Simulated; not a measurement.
An input for a plane-wave PAW code:

```yaml
crystal:
  lattice:
    - [5.3081991081, 0.0, 0.0]
    - [-2.6540995541, 4.597035276, 0.0]
    - [0.0, 0.0, 6.1080157576]
  atoms:
    - { symbol: Pa, position: [0.6666666667, 0.3333333333, 0.0626], spin: 1.2 }
    - { symbol: Pa, position: [0.3333333333, 0.6666666667, 0.5626], spin: 1.2 }
    - { symbol: Sb, position: [0.6666666667, 0.3333333333, 0.5626] }
    - { symbol: Sb, position: [0.3333333333, 0.6666666667, 0.0626] }
basis:
  ecutwfc: 420
  ecutrho_ratio: 4
kpoints:
  mp_grid: { grid: [8, 8, 6] }
hamiltonian:
  xc: pbesol
scf:
  occupations: { method: gaussian, width: 0.05 }
  lower_state_search: "off"
output:
  forces: true
  stress: true
  eigenvalues: true
  populations: true
magnetization:
  spin_polarized: true
relax:
  f_tol: 0.01
  max_steps: 40
  cell: { stress_tol: 0.1, fix: [volume] }
checkpoint:
  read: start.run
```

The folder start.run holds the converged state of an earlier run on the same cell; the run starts from that state's density and uses only the symmetry operations that the state has.

This is a trial structure: such lanthanide and actinide compounds mostly take the rock-salt structure.

Output, machine lines left out:

```
band count auto-derived: 46 (N_el = 56.0; filled up to band 28; 36 by the electrons, moments and atoms)
Pseudopotentials: kind: paw
Pseudopotential: Pa, paw, valence charge 13, recommended cutoff 420 eV (normal), Pa.paw
Pseudopotential: Sb, paw, valence charge 15, recommended cutoff 420 eV (normal), Sb.paw
Crystal: 4 atoms, lattice volume = 149.048 Å³
Basis set: ecut = 420 eV, 2943 PW (Γ), exchange–correlation on 72×72×90 points (8 copies of the dense FFT grid, shifted against one another)
Bands: 46, of which v1, the nominal top of the filled ones, is band 28 counted from 1 (27 counted from 0)
Symmetry: 24 space group operations
Space group: P63/mmc (ITA 194), of the structure as read, at distance tolerance 5.3e-5 Å
Magnetic group: BNS 194.263 (UNI 1493), of the structure as read, at distance tolerance 5.3e-5 Å
k-points: 40 of 384
Initial density: read from a saved state, or passed on in memory by an earlier SCF of this step, an earlier step, the calling program or the single point that the run made first
Starting moments: Σ|m| = 2.4 μB on 2 of 4 sites; this step starts from the density that it was given
Initial wavefunctions: pseudopotential atomic-orbital guess
Functional: x = pbesol(κ = 0.804, μ = 0.12346), c = pbesol(β = 0.046)
iter 1 solved again at ethr=4.76e-6 eV; its pass at ethr=3.10e-3 eV (dr2=2.67e-3 eV) is discarded
```

```
SCF iter   1: F=—  HF=-39749.112076 eV  |F-HF|=—  |Δ(HF+E_count)|=         —  Δρ=1.49e-3 (↑1.49e-3 ↓6.78e-4)  dr2=3.48e-3  dr2_m=1.12e-3  M=2.953 μB ∫|m|=3.071 μB
SCF iter   2: F=—  HF=-39749.112036 eV  |F-HF|=—  |Δ(HF+E_count)|=   3.93e-5  Δρ=7.30e-4 (↑7.30e-4 ↓5.02e-4)  dr2=5.51e-4  dr2_m=3.92e-4  M=2.956 μB ∫|m|=3.073 μB
SCF iter   3: F=—  HF=-39749.112418 eV  |F-HF|=—  |Δ(HF+E_count)|=   3.82e-4  Δρ=2.87e-4 (↑2.67e-4 ↓2.87e-4)  dr2=5.13e-5  dr2_m=9.08e-5  M=2.947 μB ∫|m|=3.061 μB
SCF iter   4: F=—  HF=-39749.112692 eV  |F-HF|=—  |Δ(HF+E_count)|=   2.74e-4  Δρ=1.12e-4 (↑1.12e-4 ↓6.42e-5)  dr2=8.04e-6  dr2_m=7.79e-6  M=2.928 μB ∫|m|=3.038 μB
SCF iter   5: F=—  HF=-39749.112706 eV  |F-HF|=—  |Δ(HF+E_count)|=   1.43e-5  Δρ=3.35e-5 (↑3.35e-5 ↓1.77e-5)  dr2=1.35e-6  dr2_m=5.42e-7  M=2.922 μB ∫|m|=3.030 μB
SCF iter   6: F=—  HF=-39749.112707 eV  |F-HF|=—  |Δ(HF+E_count)|=   5.96e-7  Δρ=7.14e-6 (↑7.14e-6 ↓2.97e-6)  dr2=1.82e-7  dr2_m=1.31e-8  M=2.923 μB ∫|m|=3.030 μB
SCF iter   7: F=-39749.112707 eV  HF=-39749.112707 eV  |F-HF|=5.10e-8  |Δ(HF+E_count)|=   2.24e-8  Δρ=5.09e-6 (↑5.09e-6 ↓1.33e-6)  dr2=9.77e-8  dr2_m=8.92e-9  M=2.923 μB ∫|m|=3.030 μB
SCF iter   8: F=-39749.112707 eV  HF=-39749.112707 eV  |F-HF|=3.38e-9  |Δ(HF+E_count)|=   1.83e-9  Δρ=9.54e-7 (↑9.54e-7 ↓8.69e-7)  dr2=1.17e-8  dr2_m=8.57e-11  M=2.923 μB ∫|m|=3.030 μB
SCF 1 converged in 8 iterations: F = -39749.112707 eV  dr2 = 1.17e-8
relax step   1: F+E_penalty+E_count = -39749.11270675 eV  Δ(F+E_penalty+E_count) = +0.000e0 eV  max|allowed force component| = 1.110e-16 eV/Å  Δτ_max = 0.0000 Å  P = -2.203 GPa  Ω = 149.048 Å³  fix = [volume]  reactions: volume -2.203 GPa  (8 SCF iters, dr2 threshold 1.00e-7 eV, accepted)
...
SCF 2 converged in 6 iterations: F = -39749.112664 eV  dr2 = 1.36e-7
SCF 3 converged in 9 iterations: F = -39749.113025 eV  dr2 = 1.17e-10
...
SCF iter   2: F=—  HF=-39749.113025 eV  |F-HF|=—  |Δ(HF+E_count)|=   5.54e-7  Δρ=7.09e-7 (↑7.09e-7 ↓5.36e-7)  dr2=6.35e-10  dr2_m=3.99e-11  M=2.930 μB ∫|m|=3.037 μB
SCF iter   3: F=—  HF=-39749.113025 eV  |F-HF|=—  |Δ(HF+E_count)|=  1.46e-10  Δρ=5.27e-7 (↑5.27e-7 ↓4.26e-7)  dr2=2.86e-10  dr2_m=1.57e-11  M=2.930 μB ∫|m|=3.037 μB
SCF iter   4: F=-39749.113025 eV  HF=-39749.113025 eV  |F-HF|=2.91e-11  |Δ(HF+E_count)|=  3.71e-10  Δρ=1.34e-7 (↑1.34e-7 ↓1.09e-7)  dr2=1.99e-11  dr2_m=9.44e-13  M=2.930 μB ∫|m|=3.037 μB
SCF 4 converged in 4 iterations: F = -39749.113025 eV  dr2 = 1.99e-11
```

```
SCF converged after 4 iterations
Magnetization: 2.9297 μB (29.4648 up, 26.5352 down)
Absolute magnetization: 3.0400 μB (∫|ρ↑−ρ↓|, with the PAW one-centre terms)
Per-site moments (μB) at R_I (Å): [(1.06185, 1.26183), (1.06185, 1.26183), (-0.01375, 1.26183), (-0.01375, 1.26183)]
Free energy (F): -39749.113025 eV
E sigma→0 (E₀):  -39749.106056 eV
Entropy (-TS):   -0.013938 eV (-3.485 meV/atom)
Fermi energy:    10.050422 eV
--- Forces (eV/Å), atoms counted from 1 ---
  atom   1  Pa     0.00000000     0.00000000     0.00000000
  atom   2  Pa     0.00000000     0.00000000     0.00000000
  atom   3  Sb     0.00000000     0.00000000     0.00000000
  atom   4  Sb     0.00000000     0.00000000     0.00000000
--- Stress (GPa, compression-positive) ---
       -2.233272       0.000000       0.000000
        0.000000      -2.233272       0.000000
        0.000000       0.000000      -2.236205
  P = ⅓ Tr σ = -2.2342 GPa (-22.342 kbar)
--- Relaxed structure (3 steps of the walk, 2 accepted, 1 SCFs on fresh bases) ---
  F+E_penalty+E_count = -39749.11302512 eV   max|allowed force component| = 5.551e-17 eV/Å   (the final SCF, on the basis selected at the relaxed cell)
  cell:  # Å, volume = 149.0477 Å³
    - [5.30387, 0.00000, 0.0]
    - [-2.65194, 4.59329, 0.0]
    - [0.0, 0.0, 6.11798]
  atoms:
    - { symbol: Pa, position: [0.66667, 0.33333, 0.0626] }
    - { symbol: Pa, position: [0.33333, 0.66667, 0.5626] }
    - { symbol: Sb, position: [0.66667, 0.33333, 0.5626] }
    - { symbol: Sb, position: [0.33333, 0.66667, 0.0626] }
--- Löwdin populations: 4 sites ---
  site symbol       q [e]    m [muB]
     0     Pa     13.1290     1.5249
     1     Pa     13.1290     1.5249
     2     Sb     14.8130    -0.0747
     3     Sb     14.8130    -0.0747
```

In short (PBEsol): energy lowered by 0.1 meV/atom, pressure -2.2 GPa, gap on the mesh zero (metallic), site spin moments Pa 1.06 μB.

Absolute energies hang on the potentials; compare differences alone.

For elements this heavy, spin–orbit coupling would shift levels and gaps; it isn't included here. Site moments are of spin, integrated over atomic spheres. Only parallel moments were tried, so the real magnetic order may be another.

The PBEsol fixed-volume relaxation behind this (4 atoms in its input) took 47 s on 4 threads (processor not recorded). The program was a development build.
